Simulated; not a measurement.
rocksalt-structured CmAs

Level of theory: DFT, LDA, scalar-relativistic, collinear spin; plane waves to 420 eV with PAW datasets, 10×10×10 k-mesh, Gaussian smearing of 0.05 eV. The datasets are the program's generated set soft_2.

```cif
data_structure
_symmetry_space_group_name_H-M 'P 1'
_symmetry_Int_Tables_number 1
_cell_length_a 4.0947
_cell_length_b 4.0947
_cell_length_c 4.0947
_cell_angle_alpha 60.000
_cell_angle_beta 60.000
_cell_angle_gamma 60.000
_cell_volume 48.55
loop_
_atom_site_label
_atom_site_type_symbol
_atom_site_fract_x
_atom_site_fract_y
_atom_site_fract_z
_atom_site_occupancy
Cm1 Cm 0.50000 0.50000 0.50000 1
As1 As 0.00000 0.00000 0.00000 1
```

The start was a prototype's sites filled with these elements; the Crystallography Open Database holds the compound in this structure.

Magnetic state: ferromagnetic, site spin moments Cm 6.61; As -0.06 μB.

At this volume the pressure is -1.6 GPa, so the search was stopped short, and this level's equilibrium lies at a smaller volume.

Path: Γ–X–U | K–Γ–L–W–X, with Γ = (0.000, 0.000, 0.000), X = (0.500, 0.000, 0.500), U = (0.625, 0.250, 0.625), K = (0.375, 0.375, 0.750), L = (0.500, 0.500, 0.500), W = (0.500, 0.250, 0.750) in reciprocal vectors of the calculation's cell.

Q: Is it a metal or an insulator, and if it has a gap, where are the band edges on this path?

A: A metal: bands cross the Fermi level.

Bands as a text map, energy in eV from the Fermi level (dashes), each leg drawn with the same width, + spin up, o spin down, # both:
```
  1.71 |oooo      ooo   +   +#ooo#+               + oo  
  1.43 |+ oo         oooo   oo+++#o          ooooooo    
  1.14 |#ooooooooooooo##ooooo####oooooooooooooooooo#oooo
  0.86 | + oooooooooo#ooooooo + + oooooooooooooooooo#ooo
  0.57 |o##         +   oooooo#ooooooooooooooooooo      
  0.29 |  +o   +++++oooo         +                oo +++
  0.00 |-+-+#++-++oo---------+----------------------o-+-
 -0.29 |    +ooooo+              +                   #oo
 -0.57 |           ++       ++    +                     
 -0.86 |ooo  +#oo    +      +oooo                   +  o
 -1.14 | o+ooo +##oo  ++   +oo   o#+               + ##+
 -1.43 |          # oooo+  o#    o                +o#   
 -1.71 |       oooo#ooooo##+ o     ##      +###oo###oooo
 -2.00 |   +  o     #+   ###      o  #   o###+++++ o    
 -2.29 |++o ++ ++++++++++++ ++++++++++###++  +   +#+++++
 -2.57 |+++++++++++++#++++++#+++++++++++++++++++##++++++
 -2.86 |   #+#++++++++##+++++      #++    ++++##++++++++
 -3.14 |+++ o+    ++++  o   +++++++          o    +++   
 -3.43 |  ++          ++   o+     +         o ++++      
 -3.71 |    +           +oo        +o      o +          
 -4.00 |                   +                +           
 -4.29 |                 ++         +o    o+            
 -4.57 |                             +oooo+             
 -4.86 |                              +  +              
 -5.14 |                               ++               
 -5.43 |                                                
 -5.71 |                                                
 -6.00 |                                                
        Γ      X      UK       Γ       L       W       X
```

Formal charges Cm³⁺, As³⁻ leave Cm³⁺ with an open 5f⁷ shell. The run still finds no gap: within 0.1 eV of the Fermi level the projected states are 52 % Cm 6d, 24 % As 4p, 23 % Cm 5f.

Without a U the 5f levels of Cm lie too near the Fermi level, so their share of the states there, and what hangs on it, is overstated. Spin–orbit coupling, which matters for such heavy elements, is left out. The run wasn't fully tested for a lower electronic state. Site moments are of spin, integrated over atomic spheres. Only parallel moments were tried, so the real magnetic order may be another.

Timing: the run behind this (2 atoms in its input, 2 SCF iterations) took 7.3 s on 4 threads (processor not recorded). The program was a development build.
